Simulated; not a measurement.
Method: DFT r2SCAN, scalar-relativistic, plane waves, PAW.

Settings: cutoff 500 eV, Γ-centred mesh 9×9×8 on the computed 4-atom cell, Gaussian smearing of 0.05 eV; no spin polarisation.

Structure with the computed forces (eV/Å) in the last three columns:

```xyz
4
Lattice="4.2687 0.0000 0.0000 -2.1344 3.6968 0.0000 0.0000 0.0000 4.8360" Properties=species:S:1:pos:R:3:forces:R:3 pbc="T T T" pressure_GPa=3.45
Ca    0.0000    2.4646    0.0000    0.0000    0.0000    0.0280
Ga    0.0000    0.0000    2.9809    0.0000    0.0000   -0.0630
Sn    2.1344    1.2323    2.1593    0.0000    0.0000   -0.0090
H     0.0000    0.0000    4.6619    0.0000    0.0000    0.0430
```

Stress tensor (GPa, compression positive):

```
3.84 0.00 0.00
0.00 3.84 0.00
0.00 0.00 2.67
```

The r2SCAN single point behind this (4 atoms in its input) took 41 s (wall time) on one thread (processor not recorded). The program was a development build.
